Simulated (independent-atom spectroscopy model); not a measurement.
# X-ray reflectivity of Cu / W / CuO / Si₃N₄ / MgO

Model calculation of the specular X-ray reflectivity by Parratt recursion with Névot-Croce roughness and Henke factors; no beam divergence or background; θ is the grazing angle of incidence, not 2θ. Photon energy 10000 eV; layers from the top.

| layer | density (g/cm³) | thickness (nm) | roughness of its top (nm) |
| --- | --- | --- | --- |
| Cu | 8.42 | 45.3 | 0.91 |
| W | 18.86 | 10.9 | 0.29 |
| CuO | 5.43 | 46.2 | 0.2 |
| Si₃N₄ | 2.8 | 2.38 | 0.79 |
| MgO | 3.58 | substrate | 0.27 |

(θ (°), log₁₀ R): (0.060, -0.02), (0.070, -0.02), (0.080, -0.03), (0.090, -0.03), (0.100, -0.04), (0.110, -0.04), (0.120, -0.04), (0.130, -0.05), (0.140, -0.05), (0.150, -0.06), (0.160, -0.06), (0.170, -0.07), (0.180, -0.07), (0.190, -0.08), (0.200, -0.09), (0.210, -0.10), (0.220, -0.10), (0.230, -0.11), (0.240, -0.13), (0.250, -0.14), (0.260, -0.15), (0.270, -0.17), (0.280, -0.20), (0.290, -0.23), (0.300, -0.28), (0.310, -0.36), (0.320, -0.48), (0.330, -0.61), (0.340, -0.78), (0.350, -0.89), (0.360, -0.87), (0.370, -1.07), (0.380, -1.47), (0.390, -1.20), (0.400, -1.02), (0.410, -1.24), (0.420, -2.15), (0.430, -1.70), (0.440, -1.22), (0.450, -1.22), (0.460, -1.64), (0.470, -3.31), (0.480, -1.86), (0.490, -1.58), (0.500, -1.66), (0.510, -2.01), (0.520, -2.41), (0.530, -2.20), (0.540, -2.28), (0.550, -2.57), (0.560, -2.25), (0.570, -2.03), (0.580, -1.99), (0.590, -2.17), (0.600, -2.98), (0.610, -2.89), (0.620, -2.14), (0.630, -1.97), (0.640, -2.01), (0.650, -2.27)

The reflectivity stays below one half from 0.31° on. Away from its ends the grid shows 6 minima deeper than 0.02 in log₁₀ R, and log₁₀ R is -2.3 at 0.65°. Above the critical angle this step would barely resolve the fastest fringes.
